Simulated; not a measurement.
## Si2BiPt2 with magnetization, scf.max_iter changed

Computed with a plane-wave PAW code (scalar-relativistic, PAW set soft_2): PBEsol, no spin polarisation, 420 eV cutoff, k-mesh 8×8×4. These are the settings of the reference run.

Cell:

```cif
data_structure
_symmetry_space_group_name_H-M 'P 1'
_symmetry_Int_Tables_number 1
_cell_length_a 4.1348
_cell_length_b 4.1348
_cell_length_c 10.3292
_cell_angle_alpha 90.000
_cell_angle_beta 90.000
_cell_angle_gamma 90.000
_cell_volume 176.59
loop_
_atom_site_label
_atom_site_type_symbol
_atom_site_fract_x
_atom_site_fract_y
_atom_site_fract_z
_atom_site_occupancy
Bi1 Bi 0.00000 0.50000 0.76665 1
Bi2 Bi 0.50000 0.00000 0.23335 1
Si1 Si 0.00000 0.00000 0.50000 1
Si2 Si 0.50000 0.50000 0.50000 1
Si3 Si 0.00000 0.50000 0.13352 1
Si4 Si 0.50000 0.00000 0.86648 1
Pt1 Pt 0.00000 0.00000 0.00000 1
Pt2 Pt 0.50000 0.50000 0.00000 1
Pt3 Pt 0.00000 0.50000 0.37256 1
Pt4 Pt 0.50000 0.00000 0.62744 1
```

The reference run of this cell is solved again as a single point with these keys changed:

| key | reference run | changed run |
| --- | --- | --- |
| magnetization | not typed | {spin_polarized: true, initial_magnetization: 40} |
| scf.max_iter | not typed | 75 |

Task: Does this change matter?

Result: 

```
                                    quantity  reference run  changed run
energy, changed less reference (meV an atom)              0          0.0
                              pressure (GPa)            0.0          0.0
                        largest force (eV/Å)           0.01         0.01
                        gap on the mesh (eV)           0.00         0.00
```

The results hardly move, so the changed setting does no harm here. It took 12 iterations.

Caveats: a single point, atoms not relaxed again.

Of two timed runs behind this (inputs of 10 atoms), the shorter needed 6 s of wall time and the longer 7.5 s, on 8 threads of AMD EPYC 9R45 (Zen 5). Among them: PBEsol cell relaxation, 7.5 s. Launch command: `dft run input.yaml --threads 8 --pin off --max-ram 14336MiB --backend cpu --events-out ev --progress --plain --runs-dir out`. The hosts were shared, and the program was a development build.
